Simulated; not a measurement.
CoPtO2 (space group R-3m)

```
CoPtO2
1.0
    1.40460     0.81095     5.90358
   -1.40460     0.81095     5.90358
    0.00000    -1.62189     5.90358
Co Pt O
1 1 2
Cartesian
  0.00000   0.00000   8.85536
  0.00000   0.00000   0.00000
  0.00000   0.00000   1.98786
  0.00000   0.00000  15.72287
```

E(V) scan at fixed shape, V₀ the volume above. The atoms relax within the cell's symmetry.

Calculation: PBEsol (plane waves to 420 eV, PAW, scalar-relativistic). k mesh 15×15×15 (Γ-centred), Fermi-Dirac smearing 0.05 eV. E stands for the smeared free energy. Stress and pressure are positive under compression. With the shape held, the modulus is that of even scaling; a crystal free to change shape is softer. CoPtO2 is run without spin polarisation and with no Hubbard U. CoPtO2 was relaxed with its symmetry unable to fall. Spin-orbit coupling is left out, though Pt is heavy. The relaxation of CoPtO2 began in P1 and ended in this group. This structure of CoPtO2 comes from the Materials Project and wasn't matched to a measured cell, so whether it has been observed is unchecked. ΔE is measured from the relaxed starting cell. The last digit holds for this mesh only.

| V (Å³/atom) | ΔE (meV/atom) |
|---|---|
| 8.473 | 311.9 |
| 8.876 | 160.3 |
| 9.280 | 65.3 |
| 9.683 | 15.0 |
| 10.087 | 0.0 |
| 10.490 | 12.8 |
| 10.894 | 47.5 |
| 11.297 | withheld |
| 11.701 | 164.5 |

Question: Fit a third-order Birch-Murnaghan form (E₀, V₀, B₀, B₀′ free) to the given rows and predict ΔE at V = 11.297.

Answer: Least squares on the 8 given rows: ΔE = E₀ + (9V₀B₀/16)·y²·[2 + (B₀′ − 4)y], y = (V₀/V)^(2/3) − 1, with V₀ = 10.087 Å³/atom, B₀ = 273.8 GPa (160.2 GPa = 1 eV/Å³; the term in eV is multiplied by 1000), B₀′ = 4.94, E₀ = 0.08 meV/atom; root-mean-square residual 0.10 meV/atom. At 11.297 the fit gives 99.2 meV/atom; the calculation gives 99.3 meV/atom, so the interpolation is off by -0.1 (-0.1 %). For the pressure the fit gives -23.5 GPa against the computed -23.5 GPa.

(Under strain, the slope of the energy per volume gives the stress and its curvature an elastic modulus.)
